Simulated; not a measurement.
Relaxed-ion elastic tensor of BP in space group P4_2/mnm (No. 136; B on 4f, P on 4g) in GPa (Voigt order), plane-wave PAW PBEsol; density 2.84 g/cm³, 12.19 Å³ per atom.

```
 313  86.6  47.7   0.0   0.0   0.0
86.6   313  47.7   0.0   0.0   0.0
47.7  47.7   414   0.0   0.0   0.0
 0.0   0.0   0.0   135   0.0   0.0
 0.0   0.0   0.0   0.0   135   0.0
 0.0   0.0   0.0   0.0   0.0  79.5
```

Task: Is the crystal mechanically stable?

Result: Yes: the smallest eigenvalue of C is 79.5 GPa.

Task: Work out the Voigt, Reuss and Hill averages.

Result: K_V = 156, K_R = 155, K_H = 156; G_V = 127, G_R = 119, G_H = 123 GPa.

Task: Give Young's modulus, Poisson's ratio, Pugh's ratio and the universal anisotropy index.

Result: E = 9KG/(3K + G) = 292 GPa; ν = 0.19; K/G = 1.26 (brittle by the Pugh limit of 1.75); A_U = 5G_V/G_R + K_V/K_R − 6 = 0.35.

Task: Estimate the sound speeds and the Debye temperature.

Result: v_l = √((K + 4G/3)/ρ) = 10600 m/s, v_t = √(G/ρ) = 6580 m/s, mean 7250 m/s; Θ = (h/k)(3n/4πV)^(1/3) v_m = 938 K.

Task: Solve the Christoffel equation for the three sound speeds along x, y, z.

Result: Eigenvalues of C_ijkl n_j n_l equal ρv². In km/s, slowest first: x 5.29, 6.90, 10.49; y 5.29, 6.90, 10.49; z 6.90, 6.90, 12.07.

Task: How much does each axis shrink under pressure?

Result: Linear compressibilities β_i = Σ_j S_ij (j = 1 to 3): x 2.3, y 2.3, z 1.9 per TPa.

The start of the workflow was typed in or built on a structure type; neither database checked (COD, Materials Project) lists it. It is not the phase usual at ambient conditions (space group No. 216). Symmetry was held in the PBEsol relaxation; phonons on a q-mesh show no instability.

Potentials: the earlier of the program's two PAW sets. The files were generated under PBE; for other functionals the program regenerates the frozen cores, and for LDA and PBEsol the local potential too.
